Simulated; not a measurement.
ZnAu (CsCl type, Pm-3m) is relaxed with PBE in a plane-wave PAW code. What lattice parameters of the conventional cell result?

a = 3.187 Å.

The PBE relaxation kept the symmetry of its start. Spin–orbit coupling is left out wherever it is not named.

Potentials: the later of the program's two PAW sets.
